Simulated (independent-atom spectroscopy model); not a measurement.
Simulated: specular X-ray reflectivity by Parratt recursion with Névot-Croce roughness and Henke factors; no beam divergence or background; θ is the grazing angle of incidence, not 2θ. Photon energy 8047.8 eV (λ = 1.5406 Å).

Question: A film of InP lies on Al₂O₃ (density 3.95 g/cm³, roughness 0.16 nm). What thickness, density and surface roughness give this curve?

(θ (°), log₁₀ R): (0.100, -0.03), (0.150, -0.04), (0.200, -0.07), (0.250, -0.11), (0.300, -0.78), (0.350, -1.32), (0.400, -1.59), (0.450, -1.81), (0.500, -2.03), (0.550, -2.26), (0.600, -2.50), (0.650, -2.73), (0.700, -2.95), (0.750, -3.11), (0.800, -3.22), (0.850, -3.30), (0.900, -3.38), (0.950, -3.48), (1.000, -3.60), (1.050, -3.76), (1.100, -3.94), (1.150, -4.13), (1.200, -4.30), (1.250, -4.41), (1.300, -4.47), (1.350, -4.49), (1.400, -4.53), (1.450, -4.60), (1.500, -4.70), (1.550, -4.85), (1.600, -5.05), (1.650, -5.28), (1.700, -5.50), (1.750, -5.62), (1.800, -5.62), (1.850, -5.57), (1.900, -5.56), (1.950, -5.59), (2.000, -5.69), (2.050, -5.85), (2.100, -6.09), (2.150, -6.43), (2.200, -6.87), (2.250, -7.08), (2.300, -6.84), (2.350, -6.63), (2.400, -6.52), (2.450, -6.51), (2.500, -6.59), (2.550, -6.74), (2.600, -7.00), (2.650, -7.41), (2.700, -8.15), (2.750, -8.62), (2.800, -7.82), (2.850, -7.48), (2.900, -7.33), (2.950, -7.29), (3.000, -7.34), (3.050, -7.45)

Answer: The curve was made with thickness 8.64 nm, density 4.24 g/cm³ and roughness 0.62 nm. In a fit the fringe spacing fixes the thickness, the fringe contrast, and the critical angle where the film's is the higher one, the density, and the decay at high angle the roughness. Three successive clear minima on this grid, from 1.75° to 2.75°, give λ/(2Δsin θ) ≈ 8.8 nm without a refraction correction.
